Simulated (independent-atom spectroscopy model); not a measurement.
Simulated ion backscattering from a thin film (Rutherford cross sections with L'Ecuyer screening, mean atomic weights, no energy loss or resonances); ideal resolution, and atoms about as light as the ion give no peak. Conditions: 2 MeV ⁴He ions, scattering angle 120°.

Problem. Which composition gives this spectrum?

| energy (keV) | relative intensity |
| --- | --- |
| 1801 | 95.0 |
| 1854 | 100.0 |

In this model the signal per atom, relative to the largest, is 0.570 for the peak at 1801, 1.00 for the peak at 1854.

A. Tb₃In₅
B. Tb₂In
C. Tb₃In
D. TbIn₃

Solution. A. Assignments: 1801 In, 1854 Tb. Intensity over signal per atom gives In 95.0/0.570 ≈ 170, Tb 100.0/1.00 ≈ 100, in the ratio 5 : 3.
